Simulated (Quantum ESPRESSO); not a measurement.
Quadrupole interaction in Ba$_{2}$LaBiO$_{6}$

```
Ba2BiLaO6
1.0
    0.00000     4.46963     4.46963
    4.46963     0.00000     4.46963
    4.46963     4.46963     0.00000
Ba La Bi O
2 1 1 6
Direct
  0.25000   0.25000   0.25000
  0.75000   0.75000   0.75000
  0.50000   0.50000   0.50000
  0.00000   0.00000   0.00000
  0.76135   0.23865   0.23865
  0.23865   0.76135   0.76135
  0.23865   0.76135   0.23865
  0.76135   0.23865   0.76135
  0.23865   0.23865   0.76135
  0.76135   0.76135   0.23865
```
The geometry is a computed Materials Project entry, not a measured one. It is Ba2LaBiO6 in Fm-3m; whether this form has been observed was not checked. Stability against distortions was not tested. Forces on the atoms reach 0.27 eV/Å at this level. The run has no spin polarisation.

Convention: |Vzz| is the largest principal value, η_Q = (Vxx − Vyy)/Vzz, |C_Q| = |eQVzz/h|. Cores are frozen. Against all-electron runs on small test molecules, this scheme's |Vzz| missed by −2 to +6 % on O.

Quadrupole moments taken as inputs (sizes, barn, from the tables of PySCF and pymatgen): ¹³⁷Ba 0.245, ¹³⁹La 0.2, ²⁰⁹Bi 0.516, ¹⁷O 0.0256.

### Question
What do the calculations give at each independent site (field gradients by the PAW reconstruction of the field gradient on a scalar-relativistic PBE ground state (a modified build of Quantum ESPRESSO, JTH datasets), 30 Ha, k-mesh 5×5×5 through Γ)?

### Answer
```
site                         site symmetry  Vzz (a.u.)   η_Q  ∣C_Q∣ (MHz)
---------------------------  -------------  ----------  ----  -----------
Ba (atoms 1, 2)                       -43m           0     –    0 (¹³⁷Ba)
La (atom 3)                           m-3m           0     –    0 (¹³⁹La)
Bi (atom 4)                           m-3m           0     –    0 (²⁰⁹Bi)
O (atoms 5, 6, 7, 8, 9, 10)            4mm       0.734  0.00   4.41 (¹⁷O)
```
